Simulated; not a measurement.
Input:

Input:
```yaml
crystal:
  lattice:
    - [0.0, 1.8941350694, 1.8941350694]
    - [1.8941350694, 0.0, 1.8941350694]
    - [1.8941350694, 1.8941350694, 0.0]
  atoms:
    - { symbol: Rh, position: [0.0, 0.0, 0.0] }
kpoints:
  mp_grid: { grid: [18, 18, 18] }
  band_path:
    path:
      - [[0.0, 0.0, 0.0], [0.5, 0.0, 0.5], [0.625, 0.25, 0.625]]  # Γ-X-U
      - [[0.375, 0.375, 0.75], [0.0, 0.0, 0.0], [0.5, 0.5, 0.5], [0.5, 0.25, 0.75], [0.5, 0.0, 0.5]]  # K-Γ-L-W-X
    npoints: 18
hamiltonian:
  xc: r2scan
  dispersion: d4
  pseudopotentials: { paw: { folder: ./paw }, kind: paw }
scf:
  n_extra_bands: 8
  convergence: { dr2_threshold: 0.0000000001 }
  occupations: { method: gaussian, width: 0.1 }
checkpoint: { write: metal.run }
output:
  forces: true
  stress: true
  eigenvalues: true
  cutoff_correction: 700 eV
  dos:
    e_range: [-15.0, 12.0]
    de: 0.05
    nscf_kmesh: { grid: [28, 28, 28] }
    projected: { site_lists: { cell: [Rh] } }
```

Output (shortened):

```
Pseudopotential: Rh, paw, valence charge 17
Functional definition: r2SCAN
Crystal: 1 atoms, lattice volume = 13.591 Å³
Basis set: ecut = 500 eV, 331 PW (Γ), exchange–correlation on 80×80×80 points (64 copies of the dense FFT grid, shifted against one another)
Bands: 17, of which v1, the nominal top of the filled ones, is band 9 counted from 1 (8 counted from 0)
Symmetry: 48 space group operations
Space group: Fm-3m (ITA 225), of the structure as read, at distance tolerance 2.4e-5 Å
k-points: 195 of 5832
SCF iter   1: F=—  HF=-6415.927131 eV  |F-HF|=—  |Δ(HF+E_count)|=         —  Δρ=1.00e-1  dr2=1.25e0  dr2_τ=2.68e-2  ethr=3.10e-3  ⟨swp⟩=5.2  Hψ=16979  notcnv=0  defer=74
preconditioner: auto → none
SCF iter   2: F=—  HF=-6415.604257 eV  |F-HF|=—  |Δ(HF+E_count)|=   3.23e-1  Δρ=3.37e-2  dr2=7.50e-2  dr2_τ=5.25e-2  ethr=3.10e-3  ⟨swp⟩=2.9  Hψ=7512  notcnv=0  defer=613
SCF iter   3: F=—  HF=-6415.598459 eV  |F-HF|=—  |Δ(HF+E_count)|=   5.80e-3  Δρ=1.38e-2  dr2=8.04e-3  dr2_τ=1.17e-3  ethr=4.41e-4  ⟨swp⟩=2.3  Hψ=4994  notcnv=0  defer=613
SCF iter   4: F=—  HF=-6415.603085 eV  |F-HF|=—  |Δ(HF+E_count)|=   4.63e-3  Δρ=1.93e-3  dr2=3.28e-4  dr2_τ=3.76e-5  ethr=4.73e-5  ⟨swp⟩=2.2  Hψ=4228  notcnv=0  defer=613
SCF iter   5: F=—  HF=-6415.603036 eV  |F-HF|=—  |Δ(HF+E_count)|=   4.95e-5  Δρ=1.87e-4  dr2=1.45e-6  dr2_τ=4.66e-7  ethr=1.93e-6  ⟨swp⟩=2.7  Hψ=4198  notcnv=0  defer=613
SCF iter   6: F=—  HF=-6415.603037 eV  |F-HF|=—  |Δ(HF+E_count)|=   1.40e-6  Δρ=6.15e-5  dr2=4.10e-7  dr2_τ=5.12e-8  ethr=8.52e-9  ⟨swp⟩=2.1  Hψ=3975  notcnv=0  defer=613
SCF iter   7: F=—  HF=-6415.603037 eV  |F-HF|=—  |Δ(HF+E_count)|=   7.48e-8  Δρ=9.62e-6  dr2=1.04e-8  dr2_τ=5.79e-10  ethr=2.41e-9  ⟨swp⟩=2.5  Hψ=3535  notcnv=0  defer=613
SCF iter   8: F=—  HF=-6415.603037 eV  |F-HF|=—  |Δ(HF+E_count)|=   1.17e-9  Δρ=1.00e-6  dr2=1.21e-10  dr2_τ=3.59e-12  ethr=6.12e-11  ⟨swp⟩=2.2  Hψ=3733  notcnv=0  defer=613
SCF iter   9: F=-6415.603037 eV  HF=-6415.603037 eV  |F-HF|=9.09e-13  |Δ(HF+E_count)|=  1.73e-11  Δρ=3.48e-8  dr2=5.98e-14  dr2_τ=8.14e-15  ethr=1.00e-12  ⟨swp⟩=9.2  Hψ=14460  notcnv=0
SCF 1 converged in 9 iterations: F = -6415.603037 eV  dr2 = 5.98e-14
NSCF: frozen V_eff on 110 k-points
NSCF: frozen V_eff on 624 k-points
SCF converged after 9 iterations
Free energy (F): -6415.603037 eV
Harris-Foulkes:  -6415.603037 eV  (|F-HF|=9.09e-13)
Internal energy: -6415.596336 eV  (E = F + TS)
E sigma→0 (E₀):  -6415.599687 eV
Entropy (-TS):   -0.006701 eV (-6.701 meV/atom)
Estimated correction to a cutoff of 700 eV: -0.001055 eV
Fermi energy:    22.564530 eV
--- Per-component energies (eV) ---
  E_band       = -97.290261
  E_kinetic    = 537.884518
  E_local      = -1458.093297  (includes V_loc(G=0)·N_el)
  E_nonlocal   = 298.816143
  E_hartree    = 542.389519
  E_xc         = -195.403381
  E_vxc        = -284.158559  (∫ρ·V_xc dr)
  E_paw        = -3622.250351  (= ΣΔE_a)
  E_vpaw       = -296.302359  (= ΣTr[D̂ρ^β])
  E_aug_tail   = -0.000071  (compensation charges beyond the density's cutoff)
  E_vtau       = 19.784320  (kinetic-family band-sum trace: ∫τ·v_τ [+ j·A + Jᵃ·Aᵃ] dr)
  E_ewald      = -2518.285597
  E_disp       = -0.283862  (pairwise vdW)
  E_core_change = -0.369956  (= ΣΔE_core)
  E_smearing   = -0.006701  (= −TS)
  E_closure    = 0.000000  (closes the sum)
  Σ components = -6415.603037   (vs F -6415.603037, Δ=0.00e0)
  [band-id]    e_kinetic+e_local+e_nonlocal+2·e_hartree+e_vxc+e_vpaw+e_augmentation_tail+e_vtau = -97.290268   (vs E_band -97.290261, Δ=-7.61e-6)
--- Forces (eV/Å), atoms counted from 1 ---
  atom   1  Rh     0.00000000     0.00000000     0.00000000
  max |Σ_I F_I| component: 0.0 eV/Å
--- Stress (GPa, compression-positive) ---
        0.014870       0.000000       0.000000
        0.000000       0.014870       0.000000
        0.000000       0.000000       0.014870
  P = ⅓ Tr σ = 0.0149 GPa (0.149 kbar)
--- Band table (eV; the first three rows and the last of 195) ---
  k-point 0: bands = ["-58.6328", "-25.2455", "-25.2455", "-25.2455", "14.3266", "19.3305", "19.3305", "19.3305", "21.4638", "21.4638", "39.0380", "44.7228", "44.7228", "44.7228", "51.0440", "56.2640", "56.2640"]
  k-point 1: bands = ["-58.6289", "-25.2707", "-25.2489", "-25.2489", "14.4577", "19.2719", "19.3823", "19.3823", "21.4351", "21.4351", "39.2265", "44.0536", "44.9121", "44.9121", "51.7869", "55.4620", "55.8411"]
  k-point 2: bands = ["-58.6178", "-25.3431", "-25.2586", "-25.2586", "14.8330", "19.1262", "19.5171", "19.5171", "21.3743", "21.3743", "39.7329", "42.6240", "45.4632", "45.4632", "52.3895", "54.6299", "54.6299"]
  k-point 194: bands = ["-58.4614", "-25.8188", "-25.7377", "-25.5506", "17.2155", "18.1046", "19.0811", "21.3283", "23.6248", "31.9588", "33.5227", "34.5881", "35.9515", "48.5483", "49.8337", "53.4860", "58.9341"]
```

Cost: very roughly 16 core-seconds on shared cores.

Symmetry was held in the r²SCAN+D4 relaxation. The run is not spin-polarised. The pairwise dispersion correction was not fitted to metals. Spin–orbit coupling is left out wherever it is not named.

Potentials: the earlier of the program's two PAW sets. The files were generated under PBE; for other functionals the program regenerates the frozen cores, and for LDA and PBEsol the local potential too.

The program is a plane-wave DFT code.
